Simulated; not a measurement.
MoGeN4Si:
```
CELL_PARAMETERS angstrom
      2.96385     0.00000     0.00000
     -1.48192     2.56677     0.00000
      0.00000     0.00000    41.00000
ATOMIC_POSITIONS crystal
  N  0.66667 0.33333 0.41198
  Si 0.00000 0.00000 0.42385
  N  0.00000 0.00000 0.46656
  Mo 0.33333 0.66667 0.49658
  N  0.00000 0.00000 0.52649
  Ge 0.00000 0.00000 0.57215
  N  0.66667 0.33333 0.58802
```
The layer is periodic in x and y and isolated along z.

Relaxed with PBE.

Task: All from DFT-PBE with PAW potentials, unless another level is named. Give the ionisation potential (Kohn–Sham).

Result: 5.69 from the upper, 5.20 eV from the lower vacuum level.

Task: Give the electron affinity (Kohn–Sham).

Result: 4.36 from the upper, 3.87 eV from the lower vacuum level.

Task: Predict the electron effective mass, in the valley at K.

Result: 0.40 mₑ.

Space group P3m1 (Janus MA2Z4-type). The layer was typed in or built on a layer type; whether it exists free-standing was not checked. The cell was relaxed with PBE under the symmetry of its start; whether a distortion lowers the energy is not shown. No spin polarisation was allowed. Spin–orbit coupling is left out wherever it is not named.

Potentials: the later of the program's two PAW sets.

Edges and masses are those of Kohn–Sham bands, whose gap is no quasiparticle gap.
